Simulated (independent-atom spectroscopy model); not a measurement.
Calculated thin-foil intensities (RBEB ionisation, xraylib yields and rates) for an ideal detector. Only a fixed set of main lines is modelled (Kα, Kβ; from Sc Lℓ, Lη, Lα, Lβ1-4,6,15, Lγ1-3; from Gd Mα and Mβ, which are rough), and Siegbahn partners within 80 eV are merged at their weighted mean. Lines under 0.5 % are left out. Conditions: 200 keV beam, spectrum up to 40 keV.

Q: Every element of the compound shows at least one peak. Which elements are present, and in what ratio?

```csv
energy (keV),relative intensity
0.446,2.2
0.454,0.73
0.511,8.7
0.518,3.0
0.590,0.76
0.678,7.3
0.693,1.9
0.776,83.1
0.791,23.8
0.866,4.6
1.773,18.5
1.834,5.8
4.950,23.1
5.427,3.0
6.925,100.0
7.387,0.51
7.649,13.5
8.391,10.8
9.525,0.73
9.672,4.9
9.819,0.92
9.960,1.9
11.285,0.90
```

In this model the signal per atom, relative to the largest, is 0.624 for the peak at 4.950, 0.600 for the peak at 6.925, 1.00 for the peak at 1.773.

A: V₂Co₉W. Assignments: 0.446 V Lℓ, 0.454 V Lη, 0.511 V Lα1,2, 0.518 V Lβ1, 0.590 V Lβ3,4, 0.678 Co Lℓ, 0.693 Co Lη, 0.776 Co Lα1,2, 0.791 Co Lβ1, 0.866 Co Lβ3,4, 1.773 W Mα1,2, 1.834 W Mβ, 4.950 V Kα1,2, 5.427 V Kβ1,3, 6.925 Co Kα1,2, 7.387 W Lℓ, 7.649 Co Kβ1,3, 8.391 W Lα1,2, 9.525 W Lβ4, 9.672 W Lβ1, 9.819 W Lβ3, 9.960 W Lβ2,15, 11.285 W Lγ1. Intensity over signal per atom gives V 23.1/0.624 ≈ 37, Co 100.0/0.600 ≈ 170, W 18.5/1.00 ≈ 19, in the ratio 2 : 9 : 1.
